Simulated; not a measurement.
SiC (rock salt, Fm-3m) at seven volumes, plane-wave PAW PBE, scaled uniformly. One row is withheld.

```tsv
V (Å³/atom)	P (GPa)
7.587	28.67
7.837	?
8.087	8.07
8.337	0.00
8.587	-6.54
8.837	-11.99
9.088	-17.33
```

Problem. Fit the shown pressures and predict the withheld one.

Solution. P = (3/2)B₀(x^(7/2) − x^(5/2))[1 + (3/4)(B′ − 4)(x − 1)] with x = (V₀/V)^(2/3). Least squares on the six rows gives V₀ = 8.342 Å³/atom, B₀ = 243 GPa, B′ = 4.56. At V = 7.837, x = 1.0425 and P = 17.50 GPa. The run itself gave 17.86 GPa.

This is a known high-pressure phase of the composition, computed here at zero pressure and temperature. The PBE relaxation kept the symmetry of its start; its stability against distortions is not shown here. Its formation energy is positive at this level, so the cell may be metastable or incomplete.

Potentials: the earlier of the program's two PAW sets.
